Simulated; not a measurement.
**EuBi3: what a change of basis.ecutwfc, scf.max_iter does**

Level of theory: PBEsol, collinear spin, scalar-relativistic; plane waves to 420 eV (PAW set soft_2), k-mesh 3×3×3. These are the settings of the reference run.

Cell:

```
cell
1.0
     0.0000    0.0000    8.5163
     6.9609    4.0189   -2.8388
    -6.9609    4.0189   -2.8388
Bi Eu
12 4
Direct
  0.2500 0.2500 0.5000
  0.2500 0.7500 0.0000
  0.7500 0.7500 0.5000
  0.7500 0.2500 0.0000
  0.5000 0.7500 0.7500
  0.5000 0.2500 0.2500
  0.0000 0.2500 0.7500
  0.0000 0.7500 0.2500
  0.2500 0.5000 0.2500
  0.2500 0.0000 0.7500
  0.7500 0.0000 0.2500
  0.7500 0.5000 0.7500
  0.0000 0.5000 0.5000
  0.0000 0.0000 0.0000
  0.5000 0.0000 0.5000
  0.5000 0.5000 0.0000
```

The reference run of this cell is solved again as a single point with these keys changed:

| key | reference run | changed run |
| --- | --- | --- |
| basis.ecutwfc | 420 | 520 ev |
| scf.max_iter | not typed | 50 |

**Question.** How far do the results move?

**Answer.** It is refused before the calculation starts. Message: Error: YAML parse error: error: line 24 column 12: unknown unit factor `ev` — a unit is read by its exact case: `eV` is a unit here, `ev` is not
  --> <input>:24:12
   |
22 |     - { symbol: Eu, position: [0.5, 0.5, 0.0], spin: 7.48 }
23 | basis:
24 |   ecutwfc: "520 ev"
   |            ^ unknown unit factor `ev` — a unit is read by its exact case: `eV` is a unit here, `ev` is not
25 | kpoints:
26
